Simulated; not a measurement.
YTe (space group P-6m2)

Space group P-6m2 (No. 187); a = b = 4.045 Å, c = 3.999 Å, α = β = 90.00°, γ = 120.00°

```tsv
atom	site	symmetry	x	y	z
Y	1a	-6m2	0.0000	0.0000	0.0000
Te	1d	-6m2	0.3333	0.6667	0.5000
```

Grid over V/V₀ and (c/a)/(c/a)₀, subscript 0 meaning the relaxed cell; the conventional c axis lies along z; no internal relaxation.

The numbers are results of PBEsol (plane waves to 420 eV, PAW, scalar-relativistic), not measurements. k mesh 13×13×12 (Γ-centred), Fermi-Dirac smearing 0.05 eV. Energies are smeared free energies. With partly filled bands, the response to shear is sensitive to the k mesh, so small differences along c/a are uncertain. Spin-orbit coupling is left out, though Te is heavy. This structure of YTe comes from the Materials Project and wasn't matched to a measured cell, so whether it has been observed is unchecked; the measured ambient cells at hand have space group No. 225. YTe is run without spin polarisation. YTe was relaxed with its symmetry unable to fall. The last digit holds for this mesh only.

Changes of ΔE (kJ/mol of atoms) from the point V/V₀ = 1.000, (c/a)/(c/a)₀ = 1.000 when one coordinate moves alone (two changes are said to add if the coupling is within 5 % of the smaller one, nearly so within 20 %):

```csv
point,change
"V/V₀ = 1.000, (c/a)/(c/a)₀ = 0.880",6.94
"V/V₀ = 1.000, (c/a)/(c/a)₀ = 0.940",1.60
"V/V₀ = 0.920, (c/a)/(c/a)₀ = 1.000",4.27
"V/V₀ = 0.960, (c/a)/(c/a)₀ = 1.000",0.99
"V/V₀ = 1.040, (c/a)/(c/a)₀ = 1.000",0.86
"V/V₀ = 1.080, (c/a)/(c/a)₀ = 1.000",3.21
"V/V₀ = 1.000, (c/a)/(c/a)₀ = 1.060",1.48
"V/V₀ = 1.000, (c/a)/(c/a)₀ = 1.120",5.68
```

**Question.** What is the change at V/V₀ = 1.080, (c/a)/(c/a)₀ = 0.940, where both move, and how far is it from the sum?

**Answer.** The sum of the single changes is 3.21 + (1.60) = 4.81; the calculation gives 3.84, so the coupling contributes -0.97 (over 20 % of the smaller single change, not additive).

(Under strain, the slope of the energy per volume gives the stress and its curvature an elastic modulus.)
